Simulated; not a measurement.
# Stress against strain in LaPt3

```yaml
crystal:
  lattice:
    - [4.07450, 0.00000, 0.00000]
    - [0.00000, 4.07450, 0.00000]
    - [0.00000, 0.00000, 4.07450]
  atoms:
    - { symbol: La, position: [0.00000, 0.00000, 0.00000] }
    - { symbol: Pt, position: [0.00000, 0.50000, 0.50000] }
    - { symbol: Pt, position: [0.50000, 0.00000, 0.50000] }
    - { symbol: Pt, position: [0.50000, 0.50000, 0.00000] }
```

Atom numbers follow the list: La1, Pt2, Pt3, Pt4.

The geometry is COD entry 2310234, unchecked; take it as a test cell.

Spin polarisation is left out, and whether a magnetic state lies lower isn't shown here.

Spin–orbit coupling is left out, though it moves levels of the heavy atoms by tenths of an eV or more.

Theory: DFT, LDA, all-electron LAPW, scalar-relativistic.

Settings: a Γ-centred 9×9×9 k mesh, Fermi–Dirac smearing of 0.05 eV, basis error target 1 meV/atom, no spin polarisation.

The strain is applied along the Cartesian axes of the cell as listed (the other components stay zero). Fractional coordinates are held (clamped ions).

σ is the change of stress from the unstrained cell, whose pressure is 9.66 GPa (positive in compression); in σ tension is positive, so slopes are stress–strain coefficients at that pressure. In a metal the k mesh adds noise.

Only quantities that a quadratic follows smoothly over the whole series are listed; rougher ones are left out.

```csv
εzz,σzz (GPa),σxx (GPa)
-0.0200,-6.44,-4.15
0.0000,0.00,0.00
0.0100,2.94,1.88
0.0200,5.71,3.64
```

Problem. Fit the series and read off the stiffness at zero strain.

Solution. Least-squares fits y = p0 + p1 x + p2 x² to the rows give σzz (GPa): p1 = 304, p2 = -910; σxx (GPa): p1 = 195, p2 = -630. So C11 = 304 GPa and C12 = 195 GPa, which gives B = (C11 + 2 C12)/3 = 231 GPa.

Problem. One run, at εzz = -0.0100, is withheld. Predict its row.

Solution. The fits give -3.13, -2.01; the run gave -3.12, -2.01.

Run times: 5 timed runs behind this (inputs of 4 atoms) took 2.3 to 3.4 min of wall time each (median 2.5 min), on one thread of Arm Neoverse V1 or Intel Xeon Platinum 8488C (Sapphire Rapids). Launch command: `dft run input.yaml --threads 1 --pin off --max-ram 4096MiB --backend cpu --events-out ev --progress --plain --runs-dir out`. The hosts were shared with other jobs. The program was a development build.
